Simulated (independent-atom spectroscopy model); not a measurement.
## Rb₂ScAgBr₆: X-ray fluorescence

Material: Rb₂ScAgBr₆, density 3.934 g/cm³ (from a DFT-relaxed cell). Calculated with the Sherman equation for a thick sample under monochromatic light: primary fluorescence only, ideal detector. Only a fixed set of main lines is modelled (Kα, Kβ; from Sc Lℓ, Lη, Lα, Lβ1-4,6,15, Lγ1-3; from Gd Mα and Mβ, which are rough), and Siegbahn partners within 80 eV are merged at their weighted mean. Lines under 1 keV or 0.3 % are left out.

Conditions: 40 keV photons, incidence 90°, take-off 30° from the surface.

| energy (keV) | assignment | relative intensity | depth (μm) |
| --- | --- | --- | --- |
| 11.908 | Br Kα1,2 | 100.0 | 29 |
| 13.290 | Br Kβ1,3 | 19.8 | 38 |
| 13.375 | Rb Kα1,2 | 57.8 | 38 |
| 13.469 | Br Kβ2 | 1.5 | 39 |
| 14.958 | Rb Kβ1,3 | 3.6 | 15 |
| 15.185 | Rb Kβ2 | 0.43 | 16 |
| 21.990 | Ag Kα2 | 22.6 | 31 |
| 22.163 | Ag Kα1 | 43.5 | 31 |
| 24.932 | Ag Kβ1,3 | 15.6 | 41 |
| 25.456 | Ag Kβ2 | 2.8 | 43 |

The depth is the 1/e sampling depth of each line in this geometry.

No peak is listed for Sc: its lines are not excited, lie outside the range or fall under the cut.
